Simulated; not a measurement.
TbNbO₄: competing structures

Computed with DFT PBE, scalar-relativistic, plane waves, PAW, and for the lanthanide a 4f-in-core norm-conserving potential. All cells share a 690 eV cutoff and Γ-centred k meshes spaced at most about 0.3 Å⁻¹ (about 0.25 or finer for metals, 2π included). Spin is collinear in cells that carry moments; the others ran without spin or lost their moments.

Formation energies are uncorrected and refer to the elements' standard structures at the same level (O₂ as a molecule).

All energies are static (0 K, no zero-point motion). Only the structures computed here compete, so a lower one can exist. Kohn–Sham gaps at this level usually fall short of measured ones. Another magnetic order may lie lower.

Invented guesses were relaxed alike, and ends that match in structure, energy and magnetic state were merged. ΔE counts from the first row. Coordination counts O atoms around Nb and Tb (those within 1.25 times the shortest such distance or 1.15 times the sum of covalent radii, 1.27 where that leaves under three; the shortest distance is added where it exceeds 1.18 times the sum of covalent radii). The ends were matched against large subsets of the Crystallography Open Database and the Materials Project, so a missing match doesn't prove that a structure is unreported.

| # | reached from | type and space group | atoms | Å³/atom | coordination | ΔE (meV/atom) | gap on mesh (eV) | moments | in databases |
| --- | --- | --- | --- | --- | --- | --- | --- | --- | --- |
| 1 | AsRhO4 type (Cmmm) | Cmmm (No. 65) | 6 | 13.6 | Tb 6, Nb 6 | 0 | 2.27 | none | no match |
| 2 | TaTiTe4 type (P-3m1) | P-3m1 (No. 164) | 6 | 12.7 | Tb 6, Nb 6 | 683 | 0.14 | none | no match |
| 3 | random cell | F-43m (No. 216) | 6 | 18.5 | Tb 12 from 3.1 Å, Nb 4 | 1298 | 0.86 | none | no match |
| 4 | TbNdFe4 type (F-43m) | F-43m (No. 216) | 6 | 11.5 | Tb 12, Nb 12 | 3073 | 0.00 | parallel, 1.5 μB | no match |

The lowest: Space group Cmmm (No. 65), orthorhombic, a = 6.971 Å, b = 7.197 Å, c = 3.254 Å. Tb is surrounded by 6 O at 2.24–2.32 Å, 2 Tb at 3.25 Å, 4 O at 3.71 Å and 8 Nb at 3.85–3.95 Å; Nb has 2 O at 1.95 Å, 4 O at 2.07 Å, 2 Nb at 3.25 Å, 4 O at 3.79 Å, 8 Tb at 3.85–3.95 Å and 4 O at 3.91 Å; around O on a site of symmetry 2mm lie 1 Nb at 1.95 Å and 2 Tb at 2.24 Å; O on a site of symmetry m2m is surrounded by 2 Nb at 2.07 Å and 1 Tb at 2.32 Å. Its energy over the elements is −2.999 eV/atom. Whether it is stable depends on the other phases of the system, which aren't compared here. The Crystallography Open Database (COD) lists this formula in space group No. 15, and no cell compared here matches those entries.

```
Tb Nb O
1.0
     3.48552   -3.59832    0.00000
     3.48552    3.59832    0.00000
     0.00000    0.00000    3.25382
Tb Nb O
1 1 4
Direct
  0.00000 0.00000 0.00000
  0.50000 0.50000 0.50000
  0.22030 0.22030 0.50000
  0.77970 0.77970 0.50000
  0.67725 0.32275 0.00000
  0.32275 0.67725 0.00000
```

The second: Space group P-3m1 (No. 164), trigonal, a = 3.391 Å, c = 7.650 Å. Around Tb lie 6 O at 2.27 Å, 6 Tb at 3.39 Å, 6 O at 3.70 Å and 2 Nb at 3.83 Å; around Nb lie 6 O at 2.07 Å, 6 O at 3.31 Å, 6 Nb at 3.39 Å and 2 Tb at 3.83 Å; around O on its first site lie 3 Nb at 2.07 Å and 3 O at 2.38 Å; O on its second site is surrounded by 3 Tb at 2.27 Å. Counting O atoms around Nb and Tb, the first and the second both have Tb 6, Nb 6. Cells relaxed within their symmetry can be saddle points. Some types were kept out of the candidates beforehand, so the set may lack a known form.

The lanthanide is trivalent by construction, without f bands, f moments or other valences. The reference runs of the other elements, and any phases without the lanthanide, used 420 eV, which shifts energies against them by under 10 meV/atom. The lanthanide's reference is the lowest of its hcp, dhcp and fcc cells.
